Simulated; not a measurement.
# Energy over volume and axial ratio for YRu2Si2 (space group I4/mmm)

YRu2Si2 (space group I4/mmm)

Space group I4/mmm (No. 139); a = 4.178 Å, b = 4.178 Å, c = 9.594 Å, α = 90.00°, β = 90.00°, γ = 90.00°

```json
[
 {"atom": "Y", "site": "2a", "symmetry": "4/mmm", "x": "0.0000", "y": "0.0000", "z": "0.0000"},
 {"atom": "Si", "site": "4e", "symmetry": "4mm", "x": "0.0000", "y": "0.0000", "z": "0.3683"},
 {"atom": "Ru", "site": "4d", "symmetry": "-4m2", "x": "0.0000", "y": "0.5000", "z": "0.2500"}
]
```
(The calculation used a cell of 5 atoms; values per cell refer to that cell.)

Grid over V/V₀ and (c/a)/(c/a)₀, subscript 0 meaning the relaxed cell; the conventional c axis lies along z; no internal relaxation.

Calculation: PBE (plane waves to 420 eV, PAW, scalar-relativistic). k mesh 16×16×16 (Γ-centred), Fermi-Dirac smearing 0.05 eV. E stands for the smeared free energy. Stress and pressure are positive under compression. As the atoms are clamped, bonds stretch with the cell, which overstates energies and stresses. With partly filled bands, the response to shear is sensitive to the k mesh, so small differences along c/a are uncertain. YRu2Si2 is run without spin polarisation. YRu2Si2 was relaxed with its symmetry unable to fall. ΔE is measured from the relaxed starting cell.

ΔE (meV/atom), with V/V₀ across and (c/a)/(c/a)₀ down:

```tsv
(c/a)/(c/a)₀ \ V/V₀	0.920	0.960	1.000	1.040	1.080
0.960	67	21	9	25	63
0.980	63	15	2	17	54
1.000	65	15	0	13	49
1.020	72	19	2	13	48
1.040	82	27	8	17	50
```

σzz − σxx (GPa), with V/V₀ across and (c/a)/(c/a)₀ down:

```tsv
(c/a)/(c/a)₀ \ V/V₀	0.920	0.960	1.000	1.040	1.080
0.960	4.5	5.6	6.4	7.0	7.4
0.980	0.5	2.0	3.1	4.0	4.6
1.000	-3.2	-1.4	0.0	1.1	1.9
1.020	-6.6	-4.5	-2.9	-1.6	-0.5
1.040	-9.6	-7.3	-5.5	-4.0	-2.7
```

Key numbers:

| Property | Result |
|---|---|
| Modulus against c/a change at fixed volume, (3/4V)·∂²E/∂(ln c/a)² (fit, atoms clamped) | 75 GPa, an upper bound as the atoms could relax |
| Lowest place on the grid | V/V₀ = 1.000, (c/a)/(c/a)₀ = 1.000 (0 meV/atom) |
| Highest place on the grid | V/V₀ = 0.920, (c/a)/(c/a)₀ = 1.040 (82 meV/atom) |

(A scan under strain: stresses follow from slopes of the energy per volume, elastic moduli from its curvatures.)
